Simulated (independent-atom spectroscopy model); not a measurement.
Model calculation of the angle-resolved photoelectron peak ratio of a uniform film on a substrate, with effective attenuation lengths from TPP-2M inelastic mean free paths (nominal band gaps) corrected for elastic scattering by the single-scattering albedo, Dirac-Hartree-Slater cross sections, magic-angle geometry in the dipole approximation. Angles are from the surface normal. Film Si₃N₄ (2.98 g/cm³) on SiO₂ (2.2 g/cm³), photon energy 1486.7 eV, peaks N 1s (film) and O 1s (substrate).

Attenuation lengths: 2.31 nm for the film peak in the film, 2.07 nm for the substrate peak in the film and 2.59 nm in the substrate.

Problem. The model is R = R∞·[1 − exp(−d/(L_f cos θ))]/exp(−d/(L_s cos θ)), with L_f and L_s the lengths of the film and substrate peaks in the film, and R∞ = 0.6365 the ratio of the two bulk signals. How thick is the film?

```csv
emission angle (°),film/substrate ratio
0,0.309
10,0.315
20,0.334
30,0.371
40,0.435
45,0.485
50,0.553
55,0.650
```

Solution. d = 0.88 nm. At normal emission 1 − exp(−d/L_f) = 0.317 and exp(−d/L_s) = 0.653, which gives R ≈ 0.309.
